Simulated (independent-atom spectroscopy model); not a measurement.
# Angle-resolved photoemission from 2.1 nm La on Al₂O₃

Calculated: angle-resolved photoelectron peak ratio of a uniform film on a substrate, with effective attenuation lengths from TPP-2M inelastic mean free paths (nominal band gaps) corrected for elastic scattering by the single-scattering albedo, Dirac-Hartree-Slater cross sections, magic-angle geometry in the dipole approximation. Angles are from the surface normal. Film La (5.82 g/cm³) on Al₂O₃ (3.95 g/cm³), photon energy 1486.7 eV, peaks La 3d5/2 (film) and O 1s (substrate).

Attenuation lengths: 1.20 nm for the film peak in the film, 1.62 nm for the substrate peak in the film and 2.06 nm in the substrate.

The ratio is R = R∞·[1 − exp(−d/(L_f cos θ))]/exp(−d/(L_s cos θ)), with L_f and L_s the first two lengths and R∞ = 1.984 the ratio of the bulk signals, which holds the third.

| emission angle (°) | film/substrate ratio |
| --- | --- |
| 0 | 5.97 |
| 10 | 6.13 |
| 20 | 6.63 |
| 30 | 7.66 |
| 40 | 9.63 |
| 45 | 11.3 |
| 50 | 13.9 |
| 55 | 18.0 |
